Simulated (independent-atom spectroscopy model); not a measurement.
**Ion backscattering of Sr₃FeN₃**

Material: Sr₃FeN₃, density 4.504 g/cm³ (from a DFT-relaxed cell). Simulated ion backscattering from a thin film (Rutherford cross sections with L'Ecuyer screening, mean atomic weights, no energy loss or resonances); ideal resolution, and atoms about as light as the ion give no peak.

Input settings:

```yaml
task: "rbs"
elements: ["Sr", "Fe", "N"]
counts: [3, 1, 3]
density: 4.504   # g/cm^3
ion: "He"
ion_energy: 2.0   # MeV
scattering_angle: 160   # deg
```

Conditions: 2 MeV ⁴He ions, scattering angle 160°.

| energy (keV) | assignment | relative intensity | kinematic factor | cross section (b/sr) |
| --- | --- | --- | --- | --- |
| 639 | N | 2.9 | 0.3194 | 0.0574 |
| 1514 | Fe | 15.6 | 0.7569 | 0.919 |
| 1675 | Sr | 100.0 | 0.8375 | 1.97 |
